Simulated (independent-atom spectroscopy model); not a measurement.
Simulated: specular X-ray reflectivity by Parratt recursion with Névot-Croce roughness and Henke factors; no beam divergence or background; θ is the grazing angle of incidence, not 2θ. Photon energy 6930.3 eV (λ = 1.7890 Å).

Q: A film of Au lies on SiC (density 3.21 g/cm³, roughness 0.62 nm). What thickness, density and surface roughness give this curve?

```
θ (°)  log₁₀ R
  0.1    -0.02
 0.15    -0.03
  0.2    -0.04
 0.25    -0.06
  0.3    -0.07
 0.35    -0.09
  0.4    -0.11
 0.45    -0.14
  0.5    -0.18
 0.55    -0.25
  0.6    -0.37
 0.65    -0.63
  0.7    -1.18
 0.75    -1.77
  0.8    -1.51
 0.85    -1.45
  0.9    -1.61
 0.95    -2.00
    1    -2.77
 1.05    -3.47
  1.1    -2.66
 1.15    -2.43
  1.2    -2.44
 1.25    -2.62
  1.3    -2.99
 1.35    -3.69
  1.4    -4.73
 1.45    -3.71
  1.5    -3.39
 1.55    -3.33
  1.6    -3.43
 1.65    -3.66
  1.7    -4.03
 1.75    -4.52
  1.8    -4.60
 1.85    -4.35
  1.9    -4.22
 1.95    -4.23
    2    -4.34
 2.05    -4.54
```

A: The curve was made with thickness 12.3 nm, density 17.28 g/cm³ and roughness 0.98 nm. In a fit the fringe spacing fixes the thickness, the fringe contrast, and the critical angle where the film's is the higher one, the density, and the decay at high angle the roughness. Three successive clear minima on this grid, from 1.05° to 1.8°, give λ/(2Δsin θ) ≈ 14 nm without a refraction correction.
